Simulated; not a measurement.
GaAs:
Space group F-43m (No. 216); a = b = c = 5.659 Å, α = β = γ = 90.00°

| atom | site | symmetry | x | y | z |
|---|---|---|---|---|---|
| Ga | 4a | -43m | 0.0000 | 0.0000 | 0.0000 |
| As | 4c | -43m | 0.2500 | 0.2500 | 0.2500 |
(The calculation used a cell of 2 atoms; values per cell refer to that cell.)

Relaxed with PBEsol.

Q: Decompose the optical modes at the zone centre into irreducible representations, and say which are infrared and Raman allowed.

A: Point group -43m: Γ_opt = T2. Infrared: T2. Raman: T2.

Q: Assign frequencies (DFPT, DFT-PBEsol with PAW potentials; without the LO–TO term).

A: T2 263 cm⁻¹.

The PBEsol relaxation kept the symmetry of its start; phonons on a q-mesh show no instability.

Potentials: the earlier of the program's two PAW sets. The files were generated under PBE; for other functionals the program regenerates the frozen cores, and for LDA and PBEsol the local potential too.
